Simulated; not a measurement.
CsAu (CsCl type, space group No. 221), plane-wave PAW PBE. The conduction-band minimum lies at X, with 3 equivalent valleys. Second derivatives d²E/dk² of the lowest band at one valley (eV·Å²), along Cartesian directions:

| direction | d²E/dk² |
|---|---|
| [100] | 17.17 |
| [010] | 17.17 |
| [001] | 50.64 |
| [110] | 17.17 |
| [101] | 33.91 |
| [011] | 33.91 |

Find the principal effective masses, the density-of-states mass and the conductivity mass.

Off-diagonal terms follow from H_xy = H[110] − (H_xx + H_yy)/2, and m*/mₑ = 7.620 eV·Å² over each eigenvalue: 0.15, 0.44, 0.44. One valley's DOS mass (m₁m₂m₃)^(1/3) = 0.31, conductivity mass 3/(Σ 1/mᵢ) = 0.27 mₑ.

What effective density of states Nc follows at 300 K for parabolic valleys?

Nc = 2.509e19 × 3 × (0.31)^(3/2) ≈ 1.3e19 cm⁻³.

Space group Pm-3m (CsCl type). The workflow started from an entry of the Crystallography Open Database (COD, 293 K). Its standing as an ambient phase is unchecked. The PBE relaxation kept the symmetry of its start; its stability against distortions is not shown here. Spin–orbit coupling is left out wherever it is not named.

Potentials: the later of the program's two PAW sets.

Edges and masses are those of Kohn–Sham bands, whose gap is no quasiparticle gap.
